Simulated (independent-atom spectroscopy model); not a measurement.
## Microprobe k-ratios of YbMg₂Bi₂

Material: YbMg₂Bi₂, density 7.184 g/cm³ (from a cell in the Crystallography Open Database). Simulated microprobe data: single-scattering Monte Carlo (8000 tracks, Dirac elastic cross sections, Joy-Luo stopping), k-ratios against notional pure-element standards, absorption on the way out, no fluorescence or Coster-Kronig feeding. H to Be give no line.

Beam 25 keV at normal incidence, take-off angle 52.5°.

```
 line  mass share (%)  k-ratio  k / mass fraction  escaping fraction  mean depth (nm)
Yb Lα            27.1    0.258               0.95               0.90              480
Mg Kα             7.6   0.0420               0.55               0.32              610
Bi Mα            65.3    0.513               0.79               0.54              580
```

Run: 1.1 s of CPU time on 1 thread of Intel(R) Xeon(R) Processor @ 2.60GHz (shared host), peak memory 0.87 GiB. The time includes the standards where they had not yet been cached.
